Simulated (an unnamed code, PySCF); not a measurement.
**BeCl (SMILES [Be][Cl], multiplicity 2): properties at several levels of theory**

```tsv
quantity	value	level	conditions
dipole moment	0.97 D	B3LYP/def2-TZVPD, PySCF	[1]
dipole moment	0.84 D	PBE/def2-TZVPD, PySCF	[2]
dipole moment	0.95 D	PBE0/def2-TZVPD, PySCF	[2]
dipole moment	0.93 D	PBE0/def2-TZVPD, PySCF	[1]
mean static polarisability	40.6 bohr³	B3LYP/def2-TZVPD, PySCF	[1]
mean static polarisability	41.9 bohr³	PBE/def2-TZVPD, PySCF	[2]
mean static polarisability	40.5 bohr³	PBE0/def2-TZVPD, PySCF	[2]
mean static polarisability	40.5 bohr³	PBE0/def2-TZVPD, PySCF	[1]
atomisation energy De	385.3 kJ/mol	CCSD(T)/CBS(def2-TZVPPD,def2-QZVPPD), the unnamed code	[3]
vertical ionisation energy (to the singlet)	8.78 eV	CCSD(T)/CBS(def2-TZVPPD,def2-QZVPPD), the unnamed code	[3]
```

[1] gas phase, geometry B3LYP-D3(BJ)/def2-TZVPD. [2] gas phase, geometry PBE-D3(BJ)/def2-TZVPD. [3] geometry B3LYP-D3(BJ)/def2-TZVP (unnamed code). Frozen core, no spin-orbit coupling.

Levels differ between rows, so values are not all on one footing.
